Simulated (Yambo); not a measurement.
Yambo run on Ga2AsP (space group R3m, No. 160). The wavefunctions are PBE (stringent potentials; Quantum ESPRESSO, PseudoDojo norm-conserving, 114 Ry, without SOC) ones on a 4×4×4 mesh (35 occupied bands); a = b = c = 6.7943 Å, α = β = γ = 33.58°.

Yambo input:

```
rim_cut
gw0
dyson
el_el_corr
HF_and_locXC
ppa
em1d
RandQpts= 1000000
RandGvec= 1 Ry
EXXRLvcs= 114 Ry
VXCRLvcs= 456 Ry
Chimod= "HARTREE"
% BndsRnXp
 13 | 255 |
%
NGsBlkXp= 12 Ry
% LongDrXp
 1.0 | 1.0 | 1.0 |
%
PPAPntXp= 27.2114 eV
% GbndRnge
 1 | 255 |
%
GTermKind= "none"
DysSolver= "n"
ExtendOut
% QPkrange
 1 | 1 | 35 | 36 |
%
```

k points by index: 1 = Γ.

Resulting energies as the program prints them:

```
#    K-point    Band    Eo [eV]    E [eV]    E-Eo [eV]    Vxc [eV]    Vnlxc [eV]    Sc|Eo [eV]    Sc|E [eV]    dSc/dw|Eo [eV]    Re(Z)    Im(Z)
#
    1    35    0.000000    -0.518481    -0.518481    -14.10348    -15.79487    1.035635    1.172907    -7.203367    0.790687    -0.001392
    1    36    1.017375    1.187813    0.170438    -12.92900    -8.857847    -3.856055    -3.900715    -7.125785    0.792474    -0.001385
```
(The two width columns are left out.) Convergence of these settings isn't established.

Geometry relaxed with PBEsol.

The structure is a Materials Project entry; no match was found in the copy of COD used, and its stability was not checked.
